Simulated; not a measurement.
Values for one crystal, relaxed and computed with plane-wave PAW PBEsol; other levels are named.

Volume per atom: 18.70 Å³
Electronic character: metallic (no gap)
Debye temperature from the elastic constants: 242 K
Zone-centre stability: unstable, softest mode 176i cm⁻¹
Young's modulus: 60.6 GPa
Highest zone-centre frequency: 376 cm⁻¹
Elastic constants (relaxed ions, GPa): C11 = 114, C12 = 52.1, C13 = 50.9, C33 = 122, C44 = 13.0

Problem. Which compound is it?
A) TeMo, rock salt
B) TePt, Pmma (Pt on 2e, Te on 2f)
C) HfTe, CsCl type
D) BeTe, NiAs type

Solution. D, BeTe, NiAs type

Space group P6_3/mmc (NiAs type). This is a known high-pressure phase of the composition, computed here at zero pressure and temperature. The cell was relaxed with PBEsol under the symmetry of its start. As this level gives no gap, shear constants depend on the k-mesh and smearing (Fermi–Dirac, 0.1 eV here). As this level gives no gap, phonon frequencies hold no LO–TO term and depend on the k-mesh and smearing (Fermi–Dirac, 0.1 eV here). Spin–orbit coupling is left out wherever it is not named.

Potentials: the earlier of the program's two PAW sets. The files were generated under PBE; for other functionals the program regenerates the frozen cores, and for LDA and PBEsol the local potential too.
